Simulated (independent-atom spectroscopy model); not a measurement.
X-ray reflectivity of SiO₂ / Si / LiNbO₃ / ZnO / MgO

Calculated: specular X-ray reflectivity by Parratt recursion with Névot-Croce roughness and Henke factors; no beam divergence or background; θ is the grazing angle of incidence, not 2θ. Photon energy 8047.8 eV; layers from the top.

```csv
layer,density (g/cm³),thickness (nm),roughness of its top (nm)
SiO₂,1.92,7.72,0.17
Si,2.15,9.76,0.59
LiNbO₃,4.46,43.1,0.72
ZnO,5.6,35.3,0.47
MgO,3.58,substrate,0.54
```

(θ (°), log₁₀ R): (0.060, 0.00), (0.070, 0.00), (0.080, -0.01), (0.090, -0.01), (0.100, -0.01), (0.110, -0.01), (0.120, -0.01), (0.130, -0.01), (0.140, -0.01), (0.150, -0.01), (0.160, -0.01), (0.170, -0.02), (0.180, -0.02), (0.190, -0.02), (0.200, -0.03), (0.210, -0.04), (0.220, -0.05), (0.230, -0.06), (0.240, -0.09), (0.250, -0.13), (0.260, -0.19), (0.270, -0.25), (0.280, -0.28), (0.290, -0.31), (0.300, -0.58), (0.310, -0.61), (0.320, -0.45), (0.330, -1.84), (0.340, -0.90), (0.350, -1.21), (0.360, -1.01), (0.370, -1.25), (0.380, -3.37), (0.390, -1.75), (0.400, -1.78), (0.410, -2.57), (0.420, -2.53), (0.430, -2.23), (0.440, -2.05), (0.450, -2.07), (0.460, -2.67), (0.470, -3.16), (0.480, -2.18), (0.490, -2.09), (0.500, -2.30), (0.510, -2.12), (0.520, -1.89), (0.530, -1.99), (0.540, -2.54), (0.550, -2.67)

The reflectivity stays below one half from 0.29° on. Away from its ends the grid shows 7 minima deeper than 0.02 in log₁₀ R, and log₁₀ R is -2.7 at 0.55°.
